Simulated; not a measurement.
Screening candidate structures of HfTe₃W₃

All numbers below come from an electronic-structure code, DFT PBE, scalar-relativistic, plane waves, PAW. The screen uses 420 eV, coarse Γ-centred meshes (up to 0.6 Å⁻¹ on the start cell), Gaussian smearing of 0.2 eV, tolerances of 0.08 eV/Å and 0.8 GPa and 16 steps at most, with the symmetry of each start kept. No spin polarisation. Energies are free energies per atom, good to about 0.1 eV/atom between metallic cells, end volumes are rough, and groups of ends are read at 0.1 Å.

The candidates are structure types from databases with the species swapped, cells proposed by chemical analogy and random cells on Wyckoff sites, with guessed sizes.

| # | made from | sites | V start (Å³/atom) |
| --- | --- | --- | --- |
| 1 | random sites (P3m1) | Hf 1a; Te 1b, 1c, 1b; W 3d | 29.5 |
| 2 | random sites (P4mm) | Hf 1b; Te 1b, 2c; W 1a, 1a, 1b | 30.5 |
| 3 | random sites (R-3m) | Hf 3b; Te 6c, 3a; W 9d | 24.9 |
| 4 | La3GaBr3 cell (Pm-3m) | Hf 1b; Te 3c; W 3d | 26.2 |
| 5 | NbZn3Ga3 cell (R-3m) | Hf 3a; Te 9e; W 9d | 25.4 |
| 6 | proposed by analogy (P6_3/m) | Hf 2d; Te 6h; W 6h | 23.8 |
| 7 | random sites (P4/mmm) | Hf 1a; Te 2e, 1c; W 2h, 1b | 28.0 |
| 8 | proposed by analogy (P3m1) | Hf 1b; Te 1a, 1c, 1b; W 1a, 1b, 1c | 23.9 |
| 9 | random sites (P6/mmm) | Hf 1b; Te 3g; W 2e, 1a | 29.9 |
| 10 | random sites (P6/mmm) | Hf 1b; Te 2c, 1a; W 3f | 25.7 |
| 11 | random sites (Pmmm) | Hf 1c; Te 2t, 1d; W 1b, 2s | 25.0 |
| 12 | Ca3BN3 cell (P4/mmm) | Hf 1b; Te 1a, 2h; W 2g, 1c | 23.2 |
| 13 | NbZn3Ga3 cell (R-3m) | Hf 3a; Te 9d; W 9e | 25.4 |
| 14 | random sites (P-62m) | Hf 1b; Te 3g; W 3f | 25.9 |
| 15 | random sites (Cmmm) | Hf 2a; Te 4k, 2c; W 4j, 2b | 24.9 |
| 16 | proposed by analogy (Pm-3m) | Hf 1a; Te 3d; W 3c | 23.8 |
| 17 | random sites (P-6m2) | Hf 1a; Te 2g, 1f; W 3j | 28.3 |
| 18 | random sites (P4mm) | Hf 1a; Te 2c, 1a; W 1b, 1b, 1a | 30.4 |
| 19 | random sites (P4mm) | Hf 1a; Te 1a, 2c; W 2c, 1a | 24.2 |
| 20 | Mg3BN3 cell (Pmmm) | Hf 1c; Te 1a, 2t; W 1f, 2q | 20.9 |
| 21 | random sites (P4mm) | Hf 1b; Te 1b, 2c; W 1a, 2c | 24.5 |

Task: Rank the ends, and say which starts fall together.

Result: The lowest end has space group P6_3/m (No. 176) and 21.4 Å³/atom; only candidate 6 reaches it. The lowest start before relaxing, candidate 6, is that one.

| # | E start (eV/atom) | E end (eV/atom) | end group | V end (Å³/atom) | finished | same end as |
| --- | --- | --- | --- | --- | --- | --- |
| 6 | 0.23 | 0.00 | P6_3/m | 21.4 | yes | - |
| 21 | 1.17 | 0.14 | P4mm | 24.0 | stopped early | - |
| 1 | 5.33 | 0.19 | P3m1 | 31.7 | stopped early | - |
| 8 | 0.86 | 0.24 | P3m1 | 21.2 | yes | - |
| 3 | 1.63 | 0.35 | R-3m | 21.7 | yes | - |
| 14 | 2.92 | 0.46 | P-62m | 29.2 | stopped early | - |
| 5 | 0.93 | 0.60 | R-3m | 21.5 | yes | - |
| 19 | 1.61 | 0.65 | P4mm | 28.7 | yes | - |
| 13 | 0.99 | 0.76 | R-3m | 21.4 | yes | - |
| 20 | 4.65 | 0.90 | Pmmm | 24.2 | yes | - |
| 12 | 6.77 | 0.93 | P4/mmm | 24.4 | yes | - |
| 2 | 3.97 | 1.09 | P4mm | 22.8 | stopped early | - |
| 15 | 6.04 | 1.16 | Cmmm | 29.4 | yes | - |
| 17 | 6.20 | 1.20 | P-6m2 | 31.9 | yes | - |
| 18 | 2.48 | 1.27 | P4mm | 32.2 | yes | - |
| 16 | 1.39 | 1.39 | Pm-3m | 23.6 | yes | - |
| 4 | 1.47 | 1.39 | Pm-3m | 23.6 | yes | 16 |
| 7 | 1.71 | 1.56 | P4/mmm | 29.0 | yes | - |
| 11 | 10.49 | 1.70 | Pmmm | 38.6 | yes | - |
| 9 | 4.29 | 2.28 | P6/mmm | 45.4 | yes | - |
| 10 | 13.77 | 3.09 | P6/mmm | 51.1 | yes | - |

Energies count from the lowest end; groups are read at 0.1 Å. Cells stopped early, at the step cap or the time limit, are upper bounds. Ends are matched loosely, so a merged end can be a slightly distorted copy, and ends listed apart can be strained forms of one structure.

These runs have no spin–orbit coupling, which can matter for Hf, Te and W. A magnetic state wasn't ruled out in cells without spin, among them R-3m at 21.7 Å³/atom. The runs shown took about 86 CPU minutes on Intel(R) Xeon(R) Processor @ 2.50GHz (Skylake/Cascade Lake), a shared host. Some structure types and database cells were kept out of the candidates from the start, so a known form may be missing.
